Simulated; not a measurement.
Values for one crystal, relaxed and computed with PBE (plane waves, PAW); other levels are named.

| Item | Value |
|---|---|
| Volume per atom | 35.43 Å³ |
| Band gap | 0.83 eV (direct) |
| Formation energy from the elements (no fitted shifts) | -0.41 eV/atom |
| Bulk modulus (Birch–Murnaghan fit) | 38.5 GPa |
| Poisson's ratio | 0.24 |
| Gap with spin–orbit coupling | 0.01 eV |
| Young's modulus | 59.9 GPa |

Which compound is it?
(A) TeSe2, C2 (Te on 2b, Se on 4c)
(B) BaTe, rock salt
(C) AgCl, rock salt
(D) TePb, rock salt

D, TePb, rock salt

Space group Fm-3m (rock salt). The PBE relaxation kept the symmetry of its start; of distortions, only those at the zone centre were tested. The references are the lowest solids computed at this level, not always the standard phases. Scalar-relativistic: spin–orbit coupling is off unless named, which matters more the heavier the elements.

Potentials: the later of the program's two PAW sets.
